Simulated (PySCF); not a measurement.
# Data sheet of ClI3Sn (SMILES [Cl][Sn]([I])([I])[I])

| quantity | value | level | conditions |
|---|---|---|---|
| dipole moment | 1.17 D | PBE/def2-TZVP, PySCF | [1] |
| dipole moment | 1.22 D | PBE0/def2-TZVP, PySCF | [1] |
| highest occupied level | -6.89 eV | PBE/def2-TZVP, PySCF | [1] |
| highest occupied level | -8.05 eV | PBE0/def2-TZVP, PySCF | [1] |
| mean static polarisability | 163 bohr³ | PBE/def2-TZVP, PySCF | [1] |
| mean static polarisability | 158 bohr³ | PBE0/def2-TZVP, PySCF | [1] |
| orbital gap | 2.32 eV | PBE/def2-TZVP, PySCF | [1] |
| orbital gap | 4.14 eV | PBE0/def2-TZVP, PySCF | [1] |

[1] gas phase, geometry B3LYP-D3(BJ)/def2-SVP.

Each value carries the errors of the level beside it; levels differ from row to row.
